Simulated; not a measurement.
The relaxed structure here is a generated cell of Ti2C: the first start was made by placing the elements on the sites of a structure type, and the end was not matched to a known phase here, so it may be hypothetical.

One stationary structure of Ti₂C. Space group P-62m (No. 189), AFLOW prototype A2B_hP9_189_fg_bc (C22, as in Fe2P). These are PBE (plane waves to 420 eV, PAW, scalar-relativistic) values and carry that method's errors.

Space group P-62m (No. 189); a = b = 6.117 Å, c = 3.229 Å, α = β = 90.00°, γ = 120.00°

```json
[
 {"atom": "Ti", "site": "3f", "symmetry": "m2m", "x": "0.0000", "y": "0.2545", "z": "0.0000"},
 {"atom": "Ti", "site": "3g", "symmetry": "m2m", "x": "0.4095", "y": "0.4095", "z": "0.5000"},
 {"atom": "C", "site": "1b", "symmetry": "-62m", "x": "0.0000", "y": "0.0000", "z": "0.5000"},
 {"atom": "C", "site": "2c", "symmetry": "-6..", "x": "0.3333", "y": "0.6667", "z": "0.0000"}
]
```

| Item | Result |
|---|---|
| Volume per atom | 11.63 Å³ |
| Band gap | zero (metallic) |
| Density of states at the Fermi level | about 0.69 states/eV/atom (0.05 eV Fermi–Dirac broadening, 9×9×14 k-mesh) |
| Shortest distances | C–Ti 2.24 Å; Ti–Ti 2.61 Å; C–C 3.23 Å |
| k-mesh | 9×9×14 |

Band energies at high-symmetry points (eV from the Fermi level; labels of this space group; no spin-orbit coupling), from −5 eV up to 1.9 eV:

```tsv
point	energies
Γ	-4.31 -4.31 -3.94 -3.94 -3.09 -2.38 -2.38 -2.27 -2.03 -0.71 -0.71 -0.45 -0.45 -0.23 -0.04 0.21 0.21 1.34 1.34 1.70
M	-5.00 -4.74 -4.41 -3.34 -2.85 -2.81 -2.36 -1.79 -1.34 -1.33 -1.00 -0.79 -0.13 0.18 0.41 0.90 0.97 0.99 1.53 1.61
K	-4.84 -4.78 -4.78 -3.04 -3.04 -2.76 -2.31 -1.59 -1.59 -1.08 -0.88 -0.88 -0.17 0.04 0.04 1.01 1.17 1.17 1.38 1.82 1.82
A	-4.84 -4.05 -3.39 -3.39 -3.31 -3.31 -3.15 -2.67 -2.67 -0.97 -0.96 -0.96 -0.49 -0.49 0.06 0.06 0.68 0.97 1.35 1.35
L	-4.77 -4.58 -4.23 -3.08 -3.07 -2.98 -2.81 -2.68 -2.62 -0.79 -0.78 -0.61 -0.55 -0.53 -0.48 -0.26 1.03 1.08 1.19 1.33
H	-4.82 -4.42 -4.42 -2.97 -2.97 -2.94 -2.94 -2.77 -2.63 -0.83 -0.61 -0.61 -0.51 -0.48 -0.45 -0.45 1.10 1.10 1.21 1.21
```

The calculation was run without spin polarisation, so it does not show whether this cell would be magnetic.

The run could not lose the symmetry of its start: the end is stationary, and may be a saddle point rather than a minimum.
